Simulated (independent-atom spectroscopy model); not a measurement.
**Ion backscattering of HfFe₂**

Material: HfFe₂, density 11.149 g/cm³ (from a DFT-relaxed cell). Calculated for a thin film: kinematic factor at the mean atomic weight, Rutherford cross section in the laboratory frame with L'Ecuyer screening, area = atoms × cross section. Energy loss, isotope splitting and nuclear resonances are left out, resolution is ideal, and atoms about as light as the ion give no peak.

Input settings:

```yaml
task: "rbs"
elements: ["Hf", "Fe"]
counts: [1, 2]
density: 11.149   # g/cm^3
ion: "He"
ion_energy: 2.0   # MeV
scattering_angle: 170   # deg
```

Conditions: 2 MeV ⁴He ions, scattering angle 170°.

| energy (keV) | assignment | relative intensity | kinematic factor | cross section (b/sr) |
| --- | --- | --- | --- | --- |
| 1504 | Fe | 26.1 | 0.7520 | 0.877 |
| 1830 | Hf | 100.0 | 0.9148 | 6.71 |

Question: How do the shares of the listed intensity compare with the atomic fractions?

Answer: Hf: 79.3 % of the intensity, 33.3 % of the atoms; Fe: 20.7 % of the intensity, 66.7 % of the atoms. The Rutherford cross section grows roughly as Z².
